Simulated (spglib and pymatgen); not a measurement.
FeAs$_{2}$ in Pnnm

```cif
data_As4Fe2
_chemical_formula_sum 'Fe2 As4'
_space_group_name_H-M_alt 'Pnnm'
_space_group_IT_number 58
_space_group_name_Hall '-P 2 2n'
_cell_length_a 5.24610
_cell_length_b 5.96022
_cell_length_c 2.87388
_cell_angle_alpha 90.000
_cell_angle_beta 90.000
_cell_angle_gamma 90.000
loop_
_atom_site_label
_atom_site_type_symbol
_atom_site_symmetry_multiplicity
_atom_site_Wyckoff_symbol
_atom_site_fract_x
_atom_site_fract_y
_atom_site_fract_z
_atom_site_occupancy
Fe1 Fe 2 a 0.00000 0.00000 0.00000 1
As1 As 4 g 0.17883 0.36277 0.00000 1
```

Problem. Describe the stacking of atomic layers parallel to (001) and the surface mesh of an ideal cut.

Solution. Surface mesh 5.246 Å × 5.960 Å, angle 90.0°, area 31.27 Å². The stacking repeats (up to a lateral shift) every 2.874 Å. Layers (atoms within 0.1 Å grouped), per mesh:

| layer | height (Å) | atoms | gap to next (Å) |
|---|---|---|---|
| 1 | 0.00 | As2 Fe | 1.44 |
| 2 | 1.44 | As2 Fe | 1.44 |

The structure is the DFT-relaxed one (GGA, GGA+U or r2SCAN) of Materials Project entry mp-2008. Worked out with spglib and pymatgen to 0.01 Å.
